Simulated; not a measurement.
Input file for the program:

Input:
```yaml
crystal:
  lattice:
    - [0.0, 3.4384, 3.4384]
    - [3.4384, 0.0, 3.4384]
    - [3.4384, 3.4384, 0.0]
  atoms:
    - { symbol: Rb, position: [0.0, 0.0, 0.0] }
    - { symbol: Br, position: [0.5, 0.5, 0.5] }
kpoints:
  mp_grid: { grid: [6, 6, 6] }
basis: { xc_grid: 2 }
hamiltonian:
  xc: pbesol
  pseudopotentials: { kind: paw }
scf:
  occupations: { method: gaussian, width: 0.05 }
relax:
  f_tol: 0.02
  max_steps: 150
  cell: {}
output: { eigenvalues: true }
```

Output (shortened):

```
Pseudopotential: Rb, paw, valence charge 9
Pseudopotential: Br, paw, valence charge 7
Functional definition: PBEsol
Crystal: 2 atoms, lattice volume = 81.302 Å³
Basis set: ecut = 420 eV, 1639 PW (Γ), exchange–correlation on 72×72×72 points (8 copies of the dense FFT grid, shifted against one another)
Bands: 12, of which v1, the nominal top of the filled ones, is band 8 counted from 1 (7 counted from 0)
Symmetry: 48 space group operations
Space group: Fm-3m (ITA 225), of the structure as read, at distance tolerance 4.3e-5 Å
k-points: 16 of 216
SCF iter   1: F=—  HF=-5956.949735 eV  |F-HF|=—  |Δ(HF+E_count)|=         —  Δρ=1.38e-3  dr2=2.30e-3  ethr=1.77e-3  ⟨swp⟩=7.8  Hψ=1357  notcnv=0
preconditioner: auto → none
SCF iter   2: F=—  HF=-5956.949350 eV  |F-HF|=—  |Δ(HF+E_count)|=   3.85e-4  Δρ=6.03e-4  dr2=1.84e-4  ethr=1.44e-5  ⟨swp⟩=2.2  Hψ=426  notcnv=0
SCF iter   3: F=—  HF=-5956.949408 eV  |F-HF|=—  |Δ(HF+E_count)|=   5.81e-5  Δρ=2.09e-4  dr2=2.27e-5  ethr=1.15e-6  ⟨swp⟩=1.9  Hψ=249  notcnv=0
SCF iter   4: F=—  HF=-5956.949418 eV  |F-HF|=—  |Δ(HF+E_count)|=   9.64e-6  Δρ=1.17e-5  dr2=7.58e-8  ethr=1.42e-7  ⟨swp⟩=2.8  Hψ=305  notcnv=0
iter 5 did not close the SCF: its close was put off for the readings that it lacked (scf_convergence_deferred on its scf_iter line)
SCF iter   5: F=-5956.949418 eV  HF=-5956.949418 eV  |F-HF|=1.08e-8  |Δ(HF+E_count)|=   1.28e-7  Δρ=3.91e-6  dr2=4.62e-9  ethr=4.74e-10  ⟨swp⟩=2.2  Hψ=324  notcnv=0
SCF iter   6: F=-5956.949418 eV  HF=-5956.949418 eV  |F-HF|=6.55e-11  |Δ(HF+E_count)|=   1.27e-8  Δρ=5.14e-7  dr2=1.84e-10  ethr=2.89e-11  ⟨swp⟩=3.1  Hψ=844  notcnv=0
SCF 1 converged in 6 iterations: F = -5956.949418 eV  dr2 = 1.84e-10
relax step   1: F+E_penalty+E_count = -5956.94941790 eV  Δ(F+E_penalty+E_count) = +0.000e0 eV  max|allowed force component| = 0.0 eV/Å  Δτ_max = 0.0000 Å  P = -0.189 GPa  Ω = 81.302 Å³  (6 SCF iters, dr2 threshold 1.00e-7 eV, accepted)
Crystal: 2 atoms, lattice volume = 80.813 Å³
Basis set: ecut = 420 eV, 1591 PW (Γ), exchange–correlation on 72×72×72 points (8 copies of the dense FFT grid, shifted against one another)
iter 1 solved again at ethr=2.04e-7 eV; its pass at ethr=3.10e-3 eV (dr2=3.26e-5 eV) is discarded
SCF iter   1: F=—  HF=-5956.949906 eV  |F-HF|=—  |Δ(HF+E_count)|=         —  Δρ=1.07e-4  dr2=2.70e-5  ethr=2.04e-7  ⟨swp⟩=3.4  Hψ=1534  notcnv=0
preconditioner: auto → none
SCF iter   2: F=—  HF=-5956.949897 eV  |F-HF|=—  |Δ(HF+E_count)|=   9.56e-6  Δρ=5.38e-5  dr2=2.37e-6  ethr=1.68e-7  ⟨swp⟩=2.7  Hψ=296  notcnv=0
SCF iter   3: F=—  HF=-5956.949897 eV  |F-HF|=—  |Δ(HF+E_count)|=   2.98e-7  Δρ=2.15e-5  dr2=3.96e-7  ethr=1.48e-8  ⟨swp⟩=2.0  Hψ=260  notcnv=0
SCF iter   4: F=—  HF=-5956.949897 eV  |F-HF|=—  |Δ(HF+E_count)|=   3.00e-7  Δρ=9.34e-6  dr2=9.37e-8  ethr=5.59e-10  ⟨swp⟩=6.4  Hψ=955  notcnv=0
SCF iter   5: F=-5956.949897 eV  HF=-5956.949897 eV  |F-HF|=4.69e-9  |Δ(HF+E_count)|=   5.07e-8  Δρ=2.22e-6  dr2=5.14e-9  ethr=5.59e-10  ⟨swp⟩=5.5  Hψ=893  notcnv=0
SCF 2 converged in 5 iterations: F = -5956.949897 eV  dr2 = 5.14e-9
relax step   2: F+E_penalty+E_count = -5956.94989745 eV  Δ(F+E_penalty+E_count) = -4.796e-4 eV  max|allowed force component| = 0.0 eV/Å  Δτ_max = 0.0000 Å  P = -0.110 GPa  Ω = 80.813 Å³  energy of the carried Pulay correction = +2.218e-5 eV  (5 SCF iters, dr2 …
Crystal: 2 atoms, lattice volume = 80.139 Å³
Basis set: ecut = 420 eV, 1471 PW (Γ), exchange–correlation on 72×72×72 points (8 copies of the dense FFT grid, shifted against one another)
iter 1 solved again at ethr=3.89e-7 eV; its pass at ethr=3.10e-3 eV (dr2=6.22e-5 eV) is discarded
SCF iter   1: F=—  HF=-5956.950171 eV  |F-HF|=—  |Δ(HF+E_count)|=         —  Δρ=1.48e-4  dr2=5.12e-5  ethr=3.89e-7  ⟨swp⟩=3.3  Hψ=1536  notcnv=0
preconditioner: auto → none
SCF iter   2: F=—  HF=-5956.950154 eV  |F-HF|=—  |Δ(HF+E_count)|=   1.77e-5  Δρ=7.53e-5  dr2=4.61e-6  ethr=3.20e-7  ⟨swp⟩=2.6  Hψ=292  notcnv=0
SCF iter   3: F=—  HF=-5956.950155 eV  |F-HF|=—  |Δ(HF+E_count)|=   9.83e-7  Δρ=3.00e-5  dr2=7.69e-7  ethr=2.88e-8  ⟨swp⟩=2.0  Hψ=272  notcnv=0
SCF iter   4: F=—  HF=-5956.950155 eV  |F-HF|=—  |Δ(HF+E_count)|=   6.31e-7  Δρ=1.08e-5  dr2=1.29e-7  ethr=4.81e-9  ⟨swp⟩=2.2  Hψ=250  notcnv=0
SCF iter   5: F=-5956.950155 eV  HF=-5956.950155 eV  |F-HF|=7.51e-9  |Δ(HF+E_count)|=   9.09e-8  Δρ=2.16e-6  dr2=5.18e-9  ethr=1.90e-10  ⟨swp⟩=6.0  Hψ=989  notcnv=0
SCF 3 converged in 5 iterations: F = -5956.950155 eV  dr2 = 5.18e-9
relax step   3: F+E_penalty+E_count = -5956.95015542 eV  Δ(F+E_penalty+E_count) = -2.580e-4 eV  max|allowed force component| = 0.0 eV/Å  Δτ_max = 0.0000 Å  P = +0.003 GPa  Ω = 80.139 Å³  energy of the carried Pulay correction = +5.302e-5 eV  (5 SCF iters, dr2 …
Crystal: 2 atoms, lattice volume = 80.139 Å³
iter 1 solved again at ethr=1.52e-6 eV; its pass at ethr=3.10e-3 eV (dr2=2.44e-4 eV) is discarded
SCF iter   1: F=—  HF=-5956.950102 eV  |F-HF|=—  |Δ(HF+E_count)|=         —  Δρ=7.36e-6  dr2=1.32e-8  ethr=1.52e-6  ⟨swp⟩=3.2  Hψ=1920  notcnv=0
preconditioner: auto → none
SCF iter   2: F=—  HF=-5956.950107 eV  |F-HF|=—  |Δ(HF+E_count)|=   4.90e-6  Δρ=3.46e-6  dr2=2.03e-9  ethr=8.26e-11  ⟨swp⟩=3.9  Hψ=493  notcnv=0
SCF iter   3: F=—  HF=-5956.950107 eV  |F-HF|=—  |Δ(HF+E_count)|=   9.34e-9  Δρ=1.08e-6  dr2=3.10e-10  ethr=1.27e-11  ⟨swp⟩=2.6  Hψ=295  notcnv=0
SCF iter   4: F=-5956.950107 eV  HF=-5956.950107 eV  |F-HF|=1.09e-11  |Δ(HF+E_count)|=   1.34e-9  Δρ=1.30e-7  dr2=9.38e-12  ethr=1.00e-12  ⟨swp⟩=6.8  Hψ=1241  notcnv=0
SCF 4 converged in 4 iterations: F = -5956.950107 eV  dr2 = 9.38e-12
relax step   4: F+E_penalty+E_count = -5956.95010686 eV  Δ(F+E_penalty+E_count) = +4.857e-5 eV  max|allowed force component| = 0.0 eV/Å  Δτ_max = 0.0000 Å  P = +0.004 GPa  Ω = 80.139 Å³  stress off target by 3.69e-3 GPa  SCF on the basis re-selected at this …
basis re-selected at this cell: Δ(F+E_penalty+E_count) = +4.857e-5 eV, ΔP = +0.000 GPa vs the last step
the relaxation is at rest under the 48 symmetry operations that the run kept from its start: a minimum is not shown …
SCF converged after 4 iterations
Stability not checked: this state was not tested for a lower state beside it, because too few of the mixer's solves of this state at the end of the SCF gave a …
Free energy (F): -5956.950107 eV
Harris-Foulkes:  -5956.950107 eV  (|F-HF|=1.09e-11)
Internal energy: -5956.950107 eV  (E = F + TS)
E sigma→0 (E₀):  -5956.950107 eV
Fermi energy:    3.265282 eV
--- Per-component energies (eV) ---
  E_band       = -107.856738
  E_kinetic    = 327.141462
  E_local      = -799.346719  (includes V_loc(G=0)·N_el)
  E_nonlocal   = 245.168467
  E_hartree    = 205.070502
  E_xc         = -391.703513
  E_vxc        = -241.261622  (∫ρ·V_xc dr)
  E_paw        = -4772.016263  (= ΣΔE_a)
  E_vpaw       = -49.699312  (= ΣTr[D̂ρ^β])
  E_aug_tail   = -0.000001  (compensation charges beyond the density's cutoff)
  E_ewald      = -771.479983
  E_core_change = 0.215941  (= ΣΔE_core)
  E_smearing   =  0.000000  (= −TS)
  E_closure    = 0.000000  (closes the sum)
  Σ components = -5956.950107   (vs F -5956.950107, Δ=0.00e0)
  [band-id]    e_kinetic+e_local+e_nonlocal+2·e_hartree+e_vxc+e_vpaw+e_augmentation_tail = -107.856721   (vs E_band -107.856738, Δ=1.69e-5)
--- Forces (eV/Å), atoms counted from 1 ---
  atom   1  Rb     0.00000000     0.00000000     0.00000000
  atom   2  Br     0.00000000     0.00000000     0.00000000
  max |Σ_I F_I| component: 0.0 eV/Å
--- Stress (GPa, compression-positive) ---
        0.003689       0.000000       0.000000
        0.000000       0.003689       0.000000
        0.000000       0.000000       0.003689
  P = ⅓ Tr σ = 0.0037 GPa (0.037 kbar)
--- Band table (eV; the first three rows and the last of 16) ---
  k-point 0: bands = ["-23.1931", "-11.0465", "-7.2756", "-7.2756", "-7.2756", "1.1528", "1.1528", "1.1528", "5.3771", "8.3603", "8.3603", "8.3603"]
  k-point 1: bands = ["-23.1906", "-11.0574", "-7.2776", "-7.2776", "-7.2639", "0.8358", "1.0549", "1.0549", "6.0293", "8.2113", "8.6912", "8.6912"]
  k-point 2: bands = ["-23.1856", "-11.0788", "-7.2816", "-7.2816", "-7.2407", "0.3390", "0.8724", "0.8724", "7.2817", "8.3619", "9.6137", "9.6137"]
  k-point 15: bands = ["-23.1803", "-11.0129", "-7.4386", "-7.3804", "-7.2810", "0.7258", "0.7275", "0.8833", "7.3566", "8.9368", "9.0345", "10.0355"]
--- Relaxed structure (3 steps of the walk, 3 accepted, 1 SCFs on fresh bases) ---
  F+E_penalty+E_count = -5956.95010686 eV   max|allowed force component| = 0.0 eV/Å   (the final SCF, on the basis selected at the relaxed cell)
  cell:  # Å, volume = 80.1392 Å³
    - [0.0, 3.421933622251434, 3.421933622251434]
    - [3.421933622251434, 0.0, 3.421933622251434]
    - [3.421933622251434, 3.421933622251434, 0.0]
  atoms:
    - { symbol: Rb, position: [0.0, 0.0, 0.0] }
    - { symbol: Br, position: [0.49999999999999994, 0.49999999999999994, 0.49999999999999994] }
```

Cost: about 5 core-seconds (a rough figure) on shared cores.

The cell was relaxed with PBEsol under the symmetry of its start. Spin–orbit coupling is left out wherever it is not named.

Potentials: the later of the program's two PAW sets.

The program is a plane-wave DFT code.
